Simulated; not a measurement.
**BPO4: computed property card**

BPO4:
```
BPO4
1.0
   -2.17556     2.17556     3.33005
    2.17556    -2.17556     3.33005
    2.17556     2.17556    -3.33005
B P O
1 1 4
Direct
  0.25000   0.75000   0.50000
  0.00000   0.00000   0.00000
  0.26534   0.38552   0.39707
  0.61448   0.01155   0.87982
  0.98845   0.86827   0.60293
  0.13173   0.73466   0.12018
```

Space group I-4 (No. 82); conventional cell a = 4.351 Å, b = 4.351 Å, c = 6.660 Å, α = 90.00°, β = 90.00°, γ = 90.00°.

Method: r²SCAN in a plane-wave PAW code. Geometry: relaxed at this level of theory. Other levels are named where they apply.

**Cell and energy**

| Item | Result |
|---|---|
| Volume per atom | 10.51 Å³ |
| Density | 2.79 g/cm³ |
| Formation energy from the elements (no fitted shifts) | -2.45 eV/atom |

**Electronic structure**

| Property | Result |
|---|---|
| Band gap | 8.25 eV (indirect) |
| Valence-band maximum | at M |
| Conduction-band minimum | at Γ |
| Smallest direct gap on the standard path | 8.46 eV |

The workflow started from a Materials Project entry (that database holds measured and hypothetical structures alike); the Crystallography Open Database files this formula in space group No. 82, but the cells were not matched. Its standing as an ambient phase is unchecked. The cell was relaxed with r²SCAN under the symmetry of its start; its stability against distortions is not shown here. The references are the lowest solids computed at this level, not always the standard phases (solids in place of the gases).

Potentials: the earlier of the program's two PAW sets. The files were generated under PBE; for other functionals the program regenerates the frozen cores, and for LDA and PBEsol the local potential too.
